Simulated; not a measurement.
GeMo2C:
```yaml
crystal:
  lattice:
    - [3.09939, 0.00000, 0.00000]
    - [-1.54970, 2.68415, 0.00000]
    - [0.00000, 0.00000, 12.53395]
  atoms:
    - { symbol: Ge, position: [0.66667, 0.33333, 0.25000] }
    - { symbol: Ge, position: [0.33333, 0.66667, 0.75000] }
    - { symbol: Mo, position: [0.66667, 0.33333, 0.91041] }
    - { symbol: Mo, position: [0.33333, 0.66667, 0.08959] }
    - { symbol: Mo, position: [0.33333, 0.66667, 0.41041] }
    - { symbol: Mo, position: [0.66667, 0.33333, 0.58959] }
    - { symbol: C, position: [0.00000, 0.00000, 0.00000] }
    - { symbol: C, position: [0.00000, 0.00000, 0.50000] }
```

Relaxed with PBEsol. Special points in fractions of this cell's reciprocal vectors: Γ (0.000, 0.000, 0.000); M (0.500, 0.000, 0.000); K (0.333, 0.333, 0.000); A (0.000, 0.000, 0.500); L (0.500, 0.000, 0.500); H (0.333, 0.333, 0.500).

Problem. List the band energies nearest the Fermi level at these points for plane-wave PAW PBEsol.

Solution. In eV from the Fermi level; about four levels below and three above (degenerate sets whole), none deeper than 8.9 eV; points with the same levels are listed once.

```
k                    below                above
-  -----------------------  -------------------
Γ  -0.85 -0.85 -0.50 -0.50  0.69 0.69 0.84 0.84
M  -4.39 -3.28 -3.15 -0.71       0.40 0.51 0.55
K  -2.71 -1.03 -0.88 -0.88       0.17 0.17 0.66
A  -0.69 -0.69 -0.69 -0.69  0.77 0.77 0.77 0.77
L  -3.21 -3.21 -0.31 -0.31  0.63 0.63 0.88 0.88
H  -1.96 -1.96 -1.00 -1.00  0.57 0.57 0.80 0.80
```

Space group P6_3/mmc. The start of the workflow was typed in or built on a structure type; neither database checked (COD, Materials Project) lists it. Whether it is the stable phase at ambient conditions was not checked. The PBEsol relaxation kept the symmetry of its start; its stability against distortions is not shown here. No spin polarisation was allowed. Scalar-relativistic: spin–orbit coupling is off unless named, which matters more the heavier the elements.

Potentials: the earlier of the program's two PAW sets. The files were generated under PBE; for other functionals the program regenerates the frozen cores, and for LDA and PBEsol the local potential too.
